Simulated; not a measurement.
# Ga3O2 and its competing phases

The calculation used an electronic-structure code, DFT PBE, scalar-relativistic, plane waves, PAW. Settings: cutoff 420 eV, Γ-centred meshes spaced at most about 0.3 Å⁻¹, and about 0.25 Å⁻¹ or finer for metals (2π included), Gaussian smearing. No spin polarisation.

Energies over the elements count from the elements' standard structures at the same level (O₂ as a molecule), with no fitted energy shifts.

These are static total energies at zero pressure. In Ga3O2 Fmm2 an odd number of electrons in the primitive cell allows no gap without spin; a larger cell or a magnetic state could open one.

The competitors are the elements and 2 reference phases of this chemical system (from databases or known types: Ga2O, Ga2O3), relaxed at the same level; other known phases may be missing.

The candidate was reached from: random cell.

```yaml
crystal:
  lattice:
    - [0.00000, 3.17996, 4.24767]
    - [2.99102, 0.00000, 4.24767]
    - [2.99102, 3.17996, 0.00000]
  atoms:
    - { symbol: Ga, position: [0.86086, 0.86086, 0.13914] }
    - { symbol: Ga, position: [0.66861, 0.66861, 0.83139] }
    - { symbol: Ga, position: [0.16861, 0.16861, 0.33139] }
    - { symbol: O, position: [0.80985, 0.24149, 0.75851] }
    - { symbol: O, position: [0.24149, 0.80985, 0.19015] }
```

Question: Is it stable, and against what?

Answer: Not stable. Its formation energy is -0.946 eV/atom. The lowest competing mixture at this composition is this:

| phase | space group | source | share of atoms | ΔE_f (eV/atom) |
| --- | --- | --- | --- | --- |
| Ga | - | element | 0.3333 | -0.0013 |
| Ga2O3 | C2/m (No. 12) | Materials Project | 0.6667 | -1.823 |

The lowest database cell of Ga (-0.0013) lies slightly below the reference, hence the non-zero entry.

The mixture lies at -1.216 eV/atom, and the candidate lies 0.27 eV/atom above it. The candidate matches no cell in the subsets of the Crystallography Open Database and the Materials Project at hand. The margin is far too high for a likely synthesis.
